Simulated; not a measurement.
# La$_{2}$S$_{3}$O$_{12}$, first-principles data

La₂S₃O₁₂:
Space group R-3c, hexagonal axes (No. 167); a = b = 9.7024 Å, c = 25.0179 Å, α = β = 90.00°, γ = 120.00°

```csv
atom,site,symmetry,x,y,z
La,12c,3.,0.0000,0.0000,0.1429
S,18e,.2,0.2826,0.2826,0.2500
O,36f,1,0.1812,0.2080,0.2020
O,36f,1,0.2239,0.0331,0.0919
```
(The calculation used a cell of 34 atoms; values per cell refer to that cell.)

Space group R-3c (No. 167); conventional cell a = 9.7024 Å, b = 9.7024 Å, c = 25.0179 Å, α = 90.00°, β = 90.00°, γ = 120.00°.

Method: the unnamed program at the PBE level (PAW). Geometry: relaxed at this level of theory. Other levels are named where they apply.

Cell and energy:

| Property | Value |
|---|---|
| Volume per atom | 20.00 Å³ |
| Density | 2.76 g/cm³ |
| Formation energy from the elements (no fitted shifts) | -2121 meV/atom |

Electronic structure:

| Item | Result |
|---|---|
| Band gap | 4.70 eV (smallest direct gap 4.71 eV) |
| Valence-band maximum | on the F–Γ line, 17 % of the way from F |
| Conduction-band minimum | at Γ |

The first step of the workflow began from a Materials Project structure, measured or hypothetical; the Crystallography Open Database copy checked does not list it. Its standing as an ambient phase is unchecked. Symmetry was held in the PBE relaxation; its stability against distortions is not shown here. The references are the lowest solids computed at this level, not always the standard phases (solids in place of the gases). Spin–orbit coupling is left out wherever it is not named.

Potentials: the earlier of the program's two PAW sets.
